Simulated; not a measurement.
## From the elastic tensor of ZrRh3 to moduli and sound speeds

Method: DFT PBEsol, scalar-relativistic, plane waves, PAW. Cutoff 420 eV, 12×12×12 k-points (Γ-centred), Fermi-Dirac smearing of 0.15 eV. No spin polarisation.

The structure is cubic, space group Pm-3m (No. 221). The conventional cell has a = 3.907 Å, b = 3.907 Å, c = 3.907 Å, α = 90.00°, β = 90.00°, γ = 90.00°. Zr (site symmetry m-3m) has 12 Rh at 2.76 Å as nearest neighbours. Rh (site symmetry 4/mmm) has 4 Zr at 2.76 Å and 8 Rh at 2.76 Å as nearest neighbours.

In a metal, frequencies and elastic constants depend on the k mesh and the smearing, soft modes and shear constants most.

Relaxed-ion constants (GPa, on the Cartesian axes of the calculation):
```
341.7 182.1 182.1   0.0   0.0   0.0
182.1 341.7 182.1   0.0   0.0   0.0
182.1 182.1 341.7   0.0   0.0   0.0
  0.0   0.0   0.0 156.5   0.0   0.0
  0.0   0.0   0.0   0.0 156.5   0.0
  0.0   0.0   0.0   0.0   0.0 156.5
```

Density 11.132 g/cm³; 4 atoms in 59.66 Å³.

The values that follow are for a polycrystal of randomly turned grains, by Hill's mean where one number stands.

With S = C⁻¹: B_V = (C11+C22+C33+2(C12+C13+C23))/9, G_V = (C11+C22+C33−C12−C13−C23+3(C44+C55+C66))/15, 1/B_R = S11+S22+S33+2(S12+S13+S23), 15/G_R = 4(S11+S22+S33−S12−S13−S23)+3(S44+S55+S66); Hill is their mean. Then v_l = √((B+4G/3)/ρ), v_t = √(G/ρ), v_m = [(2/v_t³+1/v_l³)/3]^(−1/3) and Θ = (ħ/k_B)·v_m·(6π²n/V)^(1/3) for n atoms in the volume V; E = 9BG/(3B+G), ν = (3B−2G)/(2(3B+G)) and A^U = 5G_V/G_R + B_V/B_R − 6.

| Item | Value |
| --- | --- |
| Bulk modulus, Voigt / Reuss / Hill | 235.3 / 235.3 / 235.3 GPa |
| Shear modulus, Voigt / Reuss / Hill | 125.8 / 113.0 / 119.4 GPa |
| Young's modulus | 306 GPa |
| Poisson ratio | 0.283 |
| Pugh ratio B/G | 1.97 (over 1.75, the rule of thumb for ductile) |
| Universal anisotropy index | 0.57 |
| Longitudinal and transverse sound speeds | 5953 and 3276 m/s |
| Debye temperature from the mean sound speed | 442 K |

Cost: 1 run of about 1.1 core-minutes, on Intel Xeon 6975P-C (Granite Rapids) (shared hosts).